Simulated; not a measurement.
# Sb as a free-standing sheet: computed properties

Sb:
```
CELL_PARAMETERS angstrom
      3.09821     0.00000     0.00000
     -1.54910     2.68313     0.00000
      0.00000     0.00000    26.00000
ATOMIC_POSITIONS crystal
  Sb 0.00000 0.00000 0.50000
```
Free-standing layer in the xy plane with vacuum along z and no interaction between images.

Method: plane-wave PAW r²SCAN+D4. Lattice and atoms are relaxed at this level; other levels are named.

Structure:

```
Property                                    Result
-------------------------------------  -----------
In-plane lattice                       a = 3.098 Å
Distance between the outermost nuclei       0.00 Å
```

Electronic structure:

```
Property                        Result
----------------------------  --------
Electronic character          metallic
Work function                  4.73 eV
Gap with spin–orbit coupling      none
```

Space group P6/mmm (flat triangular-type). The layer was typed in or built on a layer type; whether it exists free-standing was not checked. It is flat by the symmetry kept. Symmetry was held in the r²SCAN+D4 relaxation; its stability against distortions is not shown here. Scalar-relativistic: spin–orbit coupling is off unless named, which matters more the heavier the elements.

Potentials: the later of the program's two PAW sets.
